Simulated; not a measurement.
MgAl$_{3}$N$_{3}$O:
```yaml
crystal:
  lattice:
    - [5.04493, 0.00000, 0.00000]
    - [0.00000, 3.15421, 0.00000]
    - [-0.01139, 0.00000, 5.49595]
  atoms:
    - { symbol: Mg, position: [0.48981, 0.00000, 0.33417] }
    - { symbol: Al, position: [0.01478, 0.50000, 0.15421] }
    - { symbol: O, position: [0.90525, 0.00000, 0.33432] }
    - { symbol: N, position: [0.37084, 0.50000, 0.15113] }
    - { symbol: Al, position: [0.48664, 0.50000, 0.83566] }
    - { symbol: Al, position: [0.00731, 0.00000, 0.67788] }
    - { symbol: N, position: [0.87237, 0.50000, 0.83096] }
    - { symbol: N, position: [0.37301, 0.00000, 0.68167] }
```

This is the PBEsol-relaxed structure. Cartesian axes are those of the cell as given.

All from the unnamed program at the PBEsol level (PAW), unless another level is named. Estimate the bulk modulus (Birch–Murnaghan fit).

164 GPa.

Give the elastic constants (relaxed ions, GPa).

C11 = 265, C22 = 307, C33 = 291, C12 = 97.9, C13 = 98.6, C23 = 116, C44 = 84.3, C55 = 82.6, C66 = 87.0, C15 = 0.3, C25 = -1.9, C35 = -2.0, C46 = -2.1.

Next, the piezoelectric stress constants (proper, relaxed ions, C/m²)?

e11 = 1.57, e12 = -0.59, e13 = -0.63, e15 = -0.03, e24 = -0.49, e26 = -0.40, e31 = 0.03, e32 = -0.36, e33 = 0.46, e35 = -0.38.

Space group Pm. The start of the workflow was typed in or built on a structure type; neither database checked (COD, Materials Project) lists it. Its standing as an ambient phase is unchecked. The PBEsol relaxation kept the symmetry of its start; its stability against distortions is not shown here. Signs of piezoelectric constants follow the polarity of the cell as given.

Potentials: the earlier of the program's two PAW sets. The files were generated under PBE; for other functionals the program regenerates the frozen cores, and for LDA and PBEsol the local potential too.
